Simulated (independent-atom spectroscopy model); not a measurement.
X-ray reflectivity of Zr / Ir / MgO

Simulated: specular X-ray reflectivity by Parratt recursion with Névot-Croce roughness and Henke factors; no beam divergence or background; θ is the grazing angle of incidence, not 2θ. Photon energy 8047.8 eV; layers from the top.

```csv
layer,density (g/cm³),thickness (nm),roughness of its top (nm)
Zr,6.35,9.09,0.92
Ir,19.83,12.7,0.11
MgO,3.58,substrate,0.19
```

(θ (°), log₁₀ R): (0.100, -0.02), (0.150, -0.02), (0.200, -0.04), (0.250, -0.05), (0.300, -0.07), (0.350, -0.11), (0.400, -0.19), (0.450, -0.34), (0.500, -0.38), (0.550, -0.38), (0.600, -0.64), (0.650, -1.53), (0.700, -1.35), (0.750, -1.37), (0.800, -1.69), (0.850, -2.18), (0.900, -3.64), (0.950, -2.29), (1.000, -1.89), (1.050, -1.93), (1.100, -2.31), (1.150, -3.32), (1.200, -3.58), (1.250, -2.81), (1.300, -2.56), (1.350, -2.51), (1.400, -2.68), (1.450, -3.20), (1.500, -4.92), (1.550, -3.34), (1.600, -2.95), (1.650, -2.88), (1.700, -3.01), (1.750, -3.35), (1.800, -4.20), (1.850, -4.46), (1.900, -3.53), (1.950, -3.25), (2.000, -3.23), (2.050, -3.42), (2.100, -3.88), (2.150, -5.45), (2.200, -4.30), (2.250, -3.72), (2.300, -3.54), (2.350, -3.57), (2.400, -3.80), (2.450, -4.36), (2.500, -6.39), (2.550, -4.37)

The reflectivity stays below one half from 0.45° on. Away from its ends the grid shows 7 minima deeper than 0.02 in log₁₀ R, and log₁₀ R is -4.4 at 2.55°.
